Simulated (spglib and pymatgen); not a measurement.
A powder of WS2 is trigonal.

Simulated powder pattern, Mo Kα, λ = 0.71073 Å (kinematic, ideal powder, no thermal factors, no anomalous dispersion; the 18 strongest lines at most, above 1 %, up to 2θ = 45°):

```csv
2θ (°),I/Imax (%)
6.28,100
12.57,7.8
14.95,31
15.39,31
17.03,33
18.17,33
18.91,6.4
20.91,24
22.46,17
25.79,16
25.82,8.5
26.57,18
27.60,6.3
28.79,6.4
31.07,6.3
31.73,6.7
32.17,8.7
36.44,11
```

### Question
Index the lines and give the lattice centring and cell parameters.

### Answer
Centring R, a = 3.185 Å, b = 3.185 Å, c = 19.469 Å, α = 90.00°, β = 90.00°, γ = 120.00°. Lines: 6.28° (0003), 12.57° (0006), 14.95° (1 0 -1 1), 15.39° (0 1 -1 2), 17.03° (1 0 -1 4), 18.17° (0 1 -1 5), 18.91° (0009), 20.91° (1 0 -1 7), 22.46° (0 1 -1 8), 25.79° (1 1 -2 0), 25.82° (1 0 -1 10), 26.57° (1 1 -2 3), 27.60° (0 1 -1 11), 28.79° (1 1 -2 6), 31.07° (0 2 -2 4), 31.73° (2 0 -2 5), 32.17° (1 1 -2 9), 36.44° (1 1 -2 12). The structure behind the pattern has space group R3m, hexagonal axes (No. 160); the lines alone need not fix it.

Coordinates from mp-9813 of the Materials Project (computed, not measured). Worked out with spglib and pymatgen to 0.01 Å.
